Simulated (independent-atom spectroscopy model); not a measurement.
## Dy₂Co₂I: ion backscattering

Material: Dy₂Co₂I, density 8.178 g/cm³ (from a DFT-relaxed cell). Calculated for a thin film: kinematic factor at the mean atomic weight, Rutherford cross section in the laboratory frame with L'Ecuyer screening, area = atoms × cross section. Energy loss, isotope splitting and nuclear resonances are left out, resolution is ideal, and atoms about as light as the ion give no peak.

Conditions: 3 MeV ⁷Li ions, scattering angle 120°.

```
energy (keV)  assignment  relative intensity  kinematic factor  cross section (b/sr)
        2095          Co                16.7            0.6983                  1.65
        2541           I                32.3            0.8470                  6.38
        2635          Dy               100.0            0.8784                  9.88
```

Problem. How do the shares of the listed intensity compare with the atomic fractions?

Solution. Dy: 67.1 % of the intensity, 40.0 % of the atoms; I: 21.7 % of the intensity, 20.0 % of the atoms; Co: 11.2 % of the intensity, 40.0 % of the atoms. The Rutherford cross section grows roughly as Z².
